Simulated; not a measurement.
Input:

Input:
```yaml
crystal:
  lattice:
    - [4.800809627, 0.0, 0.0]
    - [0.0, 4.800809627, 0.0]
    - [0.0, 0.0, 3.1752066049]
  atoms:
    - { symbol: Zn, position: [0.0, 0.0, 0.0] }
    - { symbol: Zn, position: [0.5, 0.5, 0.5] }
    - { symbol: F, position: [0.304369111, 0.304369111, 0.0] }
    - { symbol: F, position: [0.195630889, 0.804369111, 0.5] }
    - { symbol: F, position: [0.695630889, 0.695630889, 0.0] }
    - { symbol: F, position: [0.804369111, 0.195630889, 0.5] }
kpoints:
  mp_grid: { grid: [6, 6, 9] }
  band_path:
    path:
      - [[0.0, 0.0, 0.0], [0.0, 0.5, 0.0], [0.5, 0.5, 0.0], [0.0, 0.0, 0.0], [0.0, 0.0, 0.5], [0.0, 0.5, 0.5], [0.5, 0.5, 0.5], [0.0, 0.0, 0.5]]  # Γ-X-M-Γ-Z-R-A-Z
      - [[0.0, 0.5, 0.0], [0.0, 0.5, 0.5]]  # X-R
      - [[0.5, 0.5, 0.0], [0.5, 0.5, 0.5]]  # M-A
      - [VBM, CBM]
    npoints: 12
basis: { xc_grid: 2 }
hamiltonian:
  xc: pbe
  pseudopotentials: { kind: paw }
scf:
  n_extra_bands: 12
  convergence: { dr2_threshold: 0.0000000001 }
  occupations: { method: fixed }
checkpoint: { write: static.run }
output:
  forces: true
  stress: true
  eigenvalues: true
  cutoff_correction: 700 eV
  dos:
    e_range: [-15.0, 12.0]
    de: 0.05
    nscf_kmesh: { grid: [9, 9, 13] }
    projected: { site_lists: { cell: [F, Zn] } }
```

Output (shortened):

```
Pseudopotential: Zn, paw, valence charge 12
Pseudopotential: F, paw, valence charge 7
Functional definition: PBE
Crystal: 6 atoms, lattice volume = 73.181 Å³
Basis set: ecut = 420 eV, 1431 PW (Γ), exchange–correlation on 72×72×48 points (8 copies of the dense FFT grid, shifted against one another)
Bands: 38, of which v1, the nominal top of the filled ones, is band 26 counted from 1 (25 counted from 0)
Symmetry: 16 space group operations
Space group: P42/mnm (ITA 136), of the structure as read, at distance tolerance 4.2e-5 Å
k-points: 50 of 324
SCF iter   1: F=—  HF=-9874.194240 eV  |F-HF|=—  |Δ(HF+E_count)|=         —  Δρ=8.57e-4  dr2=1.57e-4  ethr=1.77e-3  ⟨swp⟩=5.0  Hψ=6813  notcnv=0  defer=499
preconditioner: auto → Resta (q_TF=auto, 2.577 Å⁻¹)
SCF iter   2: F=—  HF=-9874.195337 eV  |F-HF|=—  |Δ(HF+E_count)|=   1.10e-3  Δρ=4.80e-4  dr2=6.17e-5  ethr=3.02e-7  ⟨swp⟩=2.8  Hψ=3996  notcnv=0  defer=500
SCF iter   3: F=—  HF=-9874.195287 eV  |F-HF|=—  |Δ(HF+E_count)|=   4.98e-5  Δρ=2.49e-4  dr2=1.17e-5  ethr=1.19e-7  ⟨swp⟩=2.5  Hψ=2635  notcnv=0  defer=497
SCF iter   4: F=—  HF=-9874.195368 eV  |F-HF|=—  |Δ(HF+E_count)|=   8.07e-5  Δρ=6.36e-5  dr2=1.96e-6  ethr=2.24e-8  ⟨swp⟩=2.0  Hψ=2850  notcnv=0  defer=496
SCF iter   5: F=—  HF=-9874.195368 eV  |F-HF|=—  |Δ(HF+E_count)|=   4.15e-7  Δρ=3.42e-5  dr2=4.38e-7  ethr=3.77e-9  ⟨swp⟩=2.0  Hψ=2837  notcnv=0  defer=351
SCF iter   6: F=—  HF=-9874.195368 eV  |F-HF|=—  |Δ(HF+E_count)|=   2.07e-7  Δρ=8.27e-6  dr2=3.70e-8  ethr=8.43e-10  ⟨swp⟩=2.0  Hψ=2649  notcnv=0  defer=351
SCF iter   7: F=—  HF=-9874.195368 eV  |F-HF|=—  |Δ(HF+E_count)|=   9.28e-8  Δρ=1.63e-6  dr2=1.81e-9  ethr=7.11e-11  ⟨swp⟩=2.0  Hψ=2602  notcnv=0  defer=351
SCF iter   8: F=—  HF=-9874.195368 eV  |F-HF|=—  |Δ(HF+E_count)|=   2.32e-9  Δρ=4.30e-7  dr2=1.09e-10  ethr=3.49e-12  ⟨swp⟩=2.0  Hψ=2639  notcnv=0  defer=351
SCF iter   9: F=-9874.195368 eV  HF=-9874.195368 eV  |F-HF|=5.46e-12  |Δ(HF+E_count)|=  2.55e-11  Δρ=1.39e-7  dr2=1.07e-11  ethr=1.00e-12  ⟨swp⟩=10.1  Hψ=10230  notcnv=0
SCF 1 converged in 9 iterations: F = -9874.195368 eV  dr2 = 1.07e-11
NSCF: frozen V_eff on 40 k-points
NSCF: frozen V_eff on 40 k-points
NSCF: frozen V_eff on 40 k-points
NSCF: frozen V_eff on 40 k-points
NSCF: frozen V_eff on 11 k-points
NSCF: frozen V_eff on 12 k-points
NSCF: frozen V_eff on 12 k-points
NSCF: frozen V_eff on 12 k-points
NSCF: frozen V_eff on 5 k-points
NSCF: frozen V_eff on 5 k-points
NSCF: frozen V_eff on 124 k-points
NSCF: frozen V_eff on 105 k-points
SCF converged after 9 iterations
Free energy (F): -9874.195368 eV
Harris-Foulkes:  -9874.195368 eV  (|F-HF|=5.46e-12)
Internal energy: -9874.195368 eV  (E = F + TS)
E sigma→0 (E₀):  -9874.195368 eV
Estimated correction to a cutoff of 700 eV: -0.032849 eV
Fermi energy:    2.897615 eV
--- Per-component energies (eV) ---
  E_band       = -131.361348
  E_kinetic    = 1085.073694
  E_local      = -5883.913071  (includes V_loc(G=0)·N_el)
  E_nonlocal   = 1543.266060
  E_hartree    = 2360.629417
  E_xc         = -587.795556
  E_vxc        = -505.792445  (∫ρ·V_xc dr)
  E_paw        = -4477.393202  (= ΣΔE_a)
  E_vpaw       = -1091.261884  (= ΣTr[D̂ρ^β])
  E_aug_tail   = 0.007372  (compensation charges beyond the density's cutoff)
  E_ewald      = -3914.070082
  E_smearing   =  0.000000  (= −TS)
  E_closure    = 0.000000  (closes the sum)
  Σ components = -9874.195368   (vs F -9874.195368, Δ=0.00e0)
  [band-id]    e_kinetic+e_local+e_nonlocal+2·e_hartree+e_vxc+e_vpaw+e_augmentation_tail = -131.361440   (vs E_band -131.361348, Δ=-9.17e-5)
--- Forces (eV/Å), atoms counted from 1 ---
  atom   1  Zn     0.00000000     0.00000000     0.00000000
  atom   2  Zn     0.00000000     0.00000000     0.00000000
  atom   3  F      0.00080604     0.00080604     0.00000000
  atom   4  F     -0.00080604     0.00080604     0.00000000
  atom   5  F     -0.00080604    -0.00080604     0.00000000
  atom   6  F      0.00080604    -0.00080604     0.00000000
  max |Σ_I F_I| component: 0.00e0 eV/Å
--- Stress (GPa, compression-positive) ---
        0.005492       0.000000       0.000000
        0.000000       0.005492       0.000000
        0.000000       0.000000      -0.007932
  P = ⅓ Tr σ = 0.0010 GPa (0.010 kbar)
--- Band table (eV; the first three rows and the last of 50) ---
  k-point 0: bands = ["-18.4538", "-17.7783", "-17.7783", "-17.7501", "-2.7682", "-2.0365", "-1.3557", "-1.3557", "-1.1979", "-0.0839", "-0.0249", "-0.0217", "-0.0217", "0.0196", "0.0196", "0.0862", "0.1132", "0.4303", "1.1850", "1.4268", "1.7012", "1.7012", …
  k-point 1: bands = ["-18.4177", "-17.7730", "-17.7730", "-17.7541", "-2.6722", "-1.9956", "-1.3696", "-1.3696", "-1.1348", "-0.3126", "-0.1385", "-0.0632", "-0.0632", "-0.0229", "0.0800", "0.1000", "0.1000", "0.7617", "0.9420", "1.4197", "1.7003", "1.7003", …
  k-point 2: bands = ["-18.3179", "-17.7719", "-17.7595", "-17.7595", "-2.4054", "-1.8905", "-1.3626", "-1.3626", "-0.9568", "-0.8574", "-0.3806", "-0.2018", "-0.2018", "-0.0279", "0.0644", "0.2786", "0.2786", "0.5393", "1.0877", "1.4027", "1.6694", "1.6694", …
  k-point 49: bands = ["-17.9326", "-17.9326", "-17.7639", "-17.7639", "-2.0345", "-2.0345", "-1.3553", "-1.3553", "-1.2124", "-1.2124", "-0.8291", "-0.8291", "-0.1738", "-0.1738", "0.1292", "0.1292", "0.5171", "0.5171", "1.5940", "1.5940", "1.7095", …
```

Cost: about 50 core-seconds (a rough figure) on shared cores.

Space group P4_2/mnm (rutile). The PBE relaxation kept the symmetry of its start.

Potentials: the later of the program's two PAW sets.

The program is a plane-wave DFT code.
